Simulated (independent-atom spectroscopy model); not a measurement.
**Ba₂PrSbO₆: calculated X-ray and electron spectroscopy data**

Density 6.394 g/cm³ (from a DFT-relaxed cell); formula mass 633 g/mol; mass fractions Ba 43.4 %, Pr 22.2 %, Sb 19.2 %, O 15.2 %.

**X-ray fluorescence.** Simulated primary fluorescence of a thick homogeneous sample (Sherman equation, xraylib cascade cross sections); no secondary enhancement or detector response. Only a fixed set of main lines is modelled (Kα, Kβ; from Sc Lℓ, Lη, Lα, Lβ1-4,6,15, Lγ1-3; from Gd Mα and Mβ, which are rough), and Siegbahn partners within 80 eV are merged at their weighted mean. Lines under 1 keV or 0.3 % are left out.

Conditions: 30 keV photons, incidence 30°, take-off 60° from the surface.

```
energy (keV)  assignment  relative intensity  depth (μm)
       3.188       Sb Lℓ                0.69         2.0
       3.437       Sb Lη                0.32         2.4
       3.604    Sb Lα1,2                24.9         2.7
       3.844      Sb Lβ1                14.7         3.2
       3.915    Sb Lβ3,4                16.3         3.3
       3.954       Ba Lℓ                 4.3         3.4
       4.101   Sb Lβ2,15                 4.3         3.7
       4.331       Ba Lη                 1.8         3.2
       4.349      Sb Lγ1                 1.9         3.2
       4.453       Pr Lℓ                 3.0         3.0
       4.465    Ba Lα1,2               100.0         3.1
       4.600    Sb Lγ2,3                 3.3         3.3
       4.827      Ba Lβ1                69.1         3.4
       4.897    Ba Lβ3,4                58.2         3.6
       4.929       Pr Lη                 1.5         3.6
       4.994      Ba Lβ6                 1.1         3.7
       5.031    Pr Lα1,2                95.6         3.8
       5.157   Ba Lβ2,15                20.9         4.0
       5.489      Pr Lβ1                47.4         3.1
       5.497      Pr Lβ4                13.5         3.1
       5.531      Ba Lγ1                10.1         3.1
       5.593      Pr Lβ3                21.3         3.2
       5.660      Pr Lβ6                0.63         2.8
       5.804    Ba Lγ2,3                11.0         2.9
       5.851   Pr Lβ2,15                12.3         3.0
       6.327      Pr Lγ1                 7.5         2.9
       6.610    Pr Lγ2,3                 7.7         3.0
```

The depth is the 1/e sampling depth of each line in this geometry.

**Electron-excited X-ray lines.** Simulated for a thin foil from relativistic binary-encounter-Bethe cross sections with tabulated yields, Coster-Kronig feeding and branching; no absorption or detector response. Only a fixed set of main lines is modelled (Kα, Kβ; from Sc Lℓ, Lη, Lα, Lβ1-4,6,15, Lγ1-3; from Gd Mα and Mβ, which are rough), and Siegbahn partners within 80 eV are merged at their weighted mean. Lines under 0.5 % are left out.

Conditions: 300 keV beam, spectrum up to 40 keV.

| energy (keV) | assignment | relative intensity |
| --- | --- | --- |
| 0.525 | O Kα1,2 | 100.0 |
| 3.188 | Sb Lℓ | 1.3 |
| 3.604 | Sb Lα1,2 | 35.8 |
| 3.844 | Sb Lβ1 | 15.7 |
| 3.915 | Sb Lβ3,4 | 6.0 |
| 3.954 | Ba Lℓ | 2.4 |
| 4.101 | Sb Lβ2,15 | 4.5 |
| 4.331 | Ba Lη | 0.78 |
| 4.349 | Sb Lγ1 | 2.0 |
| 4.453 | Pr Lℓ | 1.3 |
| 4.465 | Ba Lα1,2 | 62.7 |
| 4.600 | Sb Lγ2,3 | 1.2 |
| 4.827 | Ba Lβ1 | 28.0 |
| 4.897 | Ba Lβ3,4 | 11.1 |
| 4.994 | Ba Lβ6 | 0.54 |
| 5.031 | Pr Lα1,2 | 32.3 |
| 5.157 | Ba Lβ2,15 | 9.9 |
| 5.489 | Pr Lβ1 | 14.3 |
| 5.497 | Pr Lβ4 | 2.2 |
| 5.531 | Ba Lγ1 | 4.5 |
| 5.593 | Pr Lβ3 | 3.3 |
| 5.804 | Ba Lγ2,3 | 2.5 |
| 5.851 | Pr Lβ2,15 | 5.3 |
| 6.327 | Pr Lγ1 | 2.4 |
| 6.610 | Pr Lγ2,3 | 1.3 |
| 26.111 | Sb Kα2 | 3.6 |
| 26.359 | Sb Kα1 | 6.7 |
| 29.710 | Sb Kβ1,3 | 1.9 |
| 31.817 | Ba Kα2 | 5.3 |
| 32.194 | Ba Kα1 | 9.8 |
| 35.550 | Pr Kα2 | 2.2 |
| 36.026 | Pr Kα1 | 4.1 |
| 36.353 | Ba Kβ1,3 | 2.9 |
| 37.257 | Ba Kβ2 | 0.62 |

**Photoelectron survey.** Simulated without chemical shifts from Dirac-Slater cross sections, dipole angular factors and TPP-2M paths; analyser transmission is flat. The TPP-2M gap parameter is set to 0, which shortens the paths if the solid is an insulator. At this photon energy non-dipole terms are ignored and TPP-2M is extrapolated. Listed are full shells bound by more than 14 eV, with kinetic energy above 150 eV and area above 1 % of the strongest (a doublet is listed only if both partners pass the cuts on binding and kinetic energy, and then whole if its stronger partner passes 1 %); Auger lines and the 2s levels of N, O and F are left out, and shallow levels are bands in real solids.

Conditions: photon energy 9251.7 eV, 54.7° between source and analyser.

Peaks as binding energy (eV) (assignment, relative intensity): 89.9 (Ba 4d5/2, 1.8), 92.6 (Ba 4d3/2, 1.3), 95.6 (Sb 4p, 3.1), 115.1 (Pr 4d, 2.3), 153.2 (Sb 4s, 1.8), 178.6 (Ba 4p3/2, 6.4), 192.0 (Ba 4p1/2, 3.8), 217.6 (Pr 4p3/2, 4.1), 236.3 (Pr 4p1/2, 2.4), 253.5 (Ba 4s, 5.0), 304.5 (Pr 4s, 3.0), 528.2 (Sb 3d5/2, 2.4), 532.0 (O 1s, 5.3), 537.5 (Sb 3d3/2, 1.8), 766.4 (Sb 3p3/2, 10.0), 780.5 (Ba 3d5/2, 9.0), 795.7 (Ba 3d3/2, 6.6), 812.7 (Sb 3p1/2, 5.8), 928.8 (Pr 3d5/2, 6.3), 940.0 (Sb 3s, 7.8), 948.3 (Pr 3d3/2, 4.7), 1063.0 (Ba 3p3/2, 28.8), 1137.0 (Ba 3p1/2, 16.8), 1242.0 (Pr 3p3/2, 17.5), 1293.0 (Ba 3s, 19.7), 1337.0 (Pr 3p1/2, 10.2), 1511.0 (Pr 3s, 11.1), 4132.0 (Sb 2p3/2, 41.3), 4380.0 (Sb 2p1/2, 23.3), 4698.0 (Sb 2s, 23.3), 5247.0 (Ba 2p3/2, 100.0), 5624.0 (Ba 2p1/2, 54.8), 5964.0 (Pr 2p3/2, 52.8), 5989.0 (Ba 2s, 43.0), 6440.0 (Pr 2p1/2, 27.7), 6835.0 (Pr 2s, 18.6).

**Electron mean free paths.** Computed with TPP-2M (inelastic) and free-atom Dirac partial waves (elastic, transport); the effective attenuation length for overlayers is L = λ(1 − 0.738 ω) with albedo ω = λ/(λ + λ_tr). The TPP-2M gap parameter is set to 0, which shortens the paths if the solid is an insulator. Both formulas are extrapolated above 2 keV.

TPP-2M valence count per formula unit: 54; free-electron plasmon energy 21.3 eV.

```csv
energy (eV),inelastic λ (nm),elastic (nm),transport (nm),albedo,attenuation length (nm)
100,0.492,0.287,0.882,0.358,0.362
300,0.817,0.488,1.81,0.311,0.629
500,1.14,0.629,2.77,0.292,0.895
700,1.45,0.752,3.88,0.272,1.16
1170,2.12,1.01,6.97,0.234,1.76
3250,4.77,1.85,26.3,0.153,4.23
8000,10.1,3.31,97.5,0.094,9.38
10000,12.2,3.83,136,0.082,11.4
```
